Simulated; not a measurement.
With plane-wave PAW r²SCAN, C in the trigonal phase (R-3m; Pearson symbol hR14) relaxes to a = 2.513 Å, c = 43.342 Å. C on 6c has 4 nearest neighbours from 1.54 Å (tetrahedral); C on 6c has 4 nearest neighbours from 1.54 Å (tetrahedral); C on 6c has 4 nearest neighbours from 1.54 Å (tetrahedral); C on 6c has 4 nearest neighbours from 1.54 Å (tetrahedral).

The Kohn–Sham gap is 4.64 eV (indirect). The valence maximum lies at Γ and the conduction minimum on the F–Γ line, 27 % of the way from F (6 equivalent valleys). The screened hybrid HSE06 puts the gap at 5.58 eV. Electrons at the band edge weigh 0.24, 0.67, 1.5 mₑ (principal values).

An equation-of-state fit gives a bulk modulus of 451 GPa.

The start of the workflow was typed in or built on a structure type; the Crystallography Open Database files this formula in space group No. 166, but the cells were not matched. It is not the phase usual at ambient conditions (space group No. 194, 227). The cell was relaxed with r²SCAN under the symmetry of its start; whether a distortion lowers the energy is not shown.

Potentials: the later of the program's two PAW sets.
